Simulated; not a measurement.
Hf2N2O in space group C2/m (No. 12; Pearson symbol mS30) under volume change, r²SCAN in a plane-wave PAW code, shape and atoms relaxed at each volume.

| V (Å³/atom) | E − E(relaxed) (meV/atom) | P (GPa) | gap on the k-mesh (eV) |
|---|---|---|---|
| 11.140 | 34.9 | 16.62 | 2.38 |
| 11.495 | 8.3 | 7.65 | 2.39 |
| 11.851 | 0.0 | 0.01 | 2.40 |
| 12.206 | 7.3 | -6.44 | 2.43 |
| 12.562 | 27.7 | -11.70 | 2.47 |

Problem. What does a third-order Birch–Murnaghan fit give for V₀, B₀ and B′?

Solution. V₀ = 11.85 Å³/atom, B₀ = 232 GPa, B′ = 4.8.

Problem. How does the gap respond to pressure, taking its average slope between the smallest and largest volumes and the fitted B₀?

Solution. dE_g/d ln V ≈ 0.7 eV, so dE_g/dP = −(dE_g/d ln V)/B₀ ≈ -3.1 meV/GPa (for the gap sampled on this mesh).

The first step of the workflow began from a Materials Project structure, measured or hypothetical; the Crystallography Open Database copy checked does not list it. Its standing as an ambient phase is unchecked. The cell was relaxed with r²SCAN under the symmetry of its start; its stability against distortions is not shown here. No spin polarisation was allowed. Scalar-relativistic: spin–orbit coupling is off unless named, which matters more the heavier the elements.

Potentials: the later of the program's two PAW sets.
